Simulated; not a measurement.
Data:

Gd3In:
```cif
data_Gd3In
_chemical_formula_sum 'Gd3 In1'
_space_group_name_H-M_alt 'P 1'
_space_group_IT_number 1
_cell_length_a 4.88795
_cell_length_b 4.88795
_cell_length_c 4.88795
_cell_angle_alpha 90.000
_cell_angle_beta 90.000
_cell_angle_gamma 90.000
loop_
_space_group_symop_operation_xyz
  'x, y, z'
loop_
_atom_site_label
_atom_site_type_symbol
_atom_site_fract_x
_atom_site_fract_y
_atom_site_fract_z
_atom_site_occupancy
Gd1 Gd 0.50000 0.00000 0.50000 1
Gd2 Gd 0.00000 0.50000 0.50000 1
Gd3 Gd 0.50000 0.50000 0.00000 1
In1 In 0.00000 0.00000 0.00000 1
```
The run is spin-polarised.

This is the r²SCAN-relaxed structure.

**Question.** All from r²SCAN in a plane-wave PAW code, unless another level is named. Give the magnetic order.

**Answer.** ferromagnetic.

Space group Pm-3m (Cu3Au type). The workflow started from a Materials Project entry (that database holds measured and hypothetical structures alike); the Crystallography Open Database copy checked does not list it. With Gd and In taken as one species the cell has the higher symmetry Fm-3m, so it may be an ordered model of a mixed-site phase. Whether it is the stable phase at ambient conditions was not checked. The r²SCAN relaxation kept the symmetry of its start; whether a distortion lowers the energy is not shown. The final state is ferromagnetic, chosen from 4 collinear starts compared on coarse meshes (ties went to the first, and starts can fall back to one state), not a proven ground state. The 4f shell is in the valence, and the state reached may lie above the lowest one. Other orbital occupations within this spin state were not tried. No Hubbard U is applied. Spin–orbit coupling is left out wherever it is not named.

Potentials: the later of the program's two PAW sets.
